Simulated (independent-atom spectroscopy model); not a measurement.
## X-ray reflectivity of ZrN / Ru / SrTiO₃

Model calculation of the specular X-ray reflectivity by Parratt recursion with Névot-Croce roughness and Henke factors; no beam divergence or background; θ is the grazing angle of incidence, not 2θ. Photon energy 8047.8 eV; layers from the top.

| layer | density (g/cm³) | thickness (nm) | roughness of its top (nm) |
| --- | --- | --- | --- |
| ZrN | 6.99 | 6.45 | 0.88 |
| Ru | 12 | 14.8 | 0.52 |
| SrTiO₃ | 5.12 | substrate | 0.4 |

| θ (°) | log₁₀ R |
| --- | --- |
| 0.1 | -0.01 |
| 0.15 | -0.02 |
| 0.2 | -0.03 |
| 0.25 | -0.04 |
| 0.3 | -0.06 |
| 0.35 | -0.08 |
| 0.4 | -0.15 |
| 0.45 | -0.37 |
| 0.5 | -1.24 |
| 0.55 | -2.07 |
| 0.6 | -2.19 |
| 0.65 | -1.49 |
| 0.7 | -1.69 |
| 0.75 | -2.60 |
| 0.8 | -2.27 |
| 0.85 | -2.04 |
| 0.9 | -2.35 |
| 0.95 | -3.42 |
| 1 | -3.61 |
| 1.05 | -3.19 |
| 1.1 | -3.31 |
| 1.15 | -3.22 |
| 1.2 | -3.18 |
| 1.25 | -3.58 |
| 1.3 | -6.91 |
| 1.35 | -3.65 |
| 1.4 | -3.34 |
| 1.45 | -3.46 |
| 1.5 | -4.04 |
| 1.55 | -5.50 |
| 1.6 | -4.26 |
| 1.65 | -4.02 |
| 1.7 | -4.07 |
| 1.75 | -4.26 |
| 1.8 | -4.59 |
| 1.85 | -5.16 |
| 1.9 | -4.91 |
| 1.95 | -4.50 |
| 2 | -4.42 |
| 2.05 | -4.64 |

The reflectivity stays below one half from 0.45° on. Away from its ends the grid shows 7 minima deeper than 0.02 in log₁₀ R, and log₁₀ R is -4.6 at 2.05°.
